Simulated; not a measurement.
NaCl:
```
CELL_PARAMETERS angstrom
      0.00000     2.80101     2.80101
      2.80101     0.00000     2.80101
      2.80101     2.80101     0.00000
ATOMIC_POSITIONS crystal
  Na 0.00000 0.00000 0.00000
  Cl 0.50000 0.50000 0.50000
```

x, y and z are the axes in which the lattice vectors are written.

Q: Give the high-frequency dielectric tensor and the Born effective charge tensors of the independent atoms from DFPT, the unnamed program at the PBEsol level (PAW).

A: 
ε∞:
```
2.57  0.00  0.00
0.00  2.57  0.00
0.00  0.00  2.57
```
Z* of atom 1 (Na), rows: field, columns: displacement, in e:
```
1.09  0.00  0.00
0.00  1.09  0.00
0.00  0.00  1.09
```
Z* of atom 2 (Cl), rows: field, columns: displacement, in e:
```
-1.09   0.00   0.00
 0.00  -1.09   0.00
 0.00   0.00  -1.09
```

Space group Fm-3m (rock salt). Symmetry was held in the PBEsol relaxation; phonons on a q-mesh show no instability.

Potentials: the later of the program's two PAW sets.
